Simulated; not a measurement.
MgO:
Space group Fm-3m (No. 225); a = 4.2537 Å, b = 4.2537 Å, c = 4.2537 Å, α = 90.00°, β = 90.00°, γ = 90.00°

| atom | site | symmetry | x | y | z |
|---|---|---|---|---|---|
| O | 4a | m-3m | 0.0000 | 0.0000 | 0.0000 |
| Mg | 4b | m-3m | 0.5000 | 0.5000 | 0.5000 |
(The calculation used a cell of 2 atoms; values per cell refer to that cell.)

This is the PBE-relaxed structure.

### Question
All from plane-wave PAW PBE, unless another level is named. Estimate the formation energy from the elements (no fitted shifts).

### Answer
-2.67 eV/atom.

### Question
Predict the hole effective mass, band 3 of 3 at the edge.

### Answer
0.38 along [100], 0.34 along [110], 0.33 along [111] (mₑ).

### Question
And the weight of the valence-edge state by species (Voronoi cells)?

### Answer
O 94 %, Mg 6 %.

The PBE relaxation kept the symmetry of its start. The references are the lowest solids computed at this level, not always the standard phases (solids in place of the gases).

Potentials: the later of the program's two PAW sets.

Edges and masses are those of Kohn–Sham bands, whose gap is no quasiparticle gap.
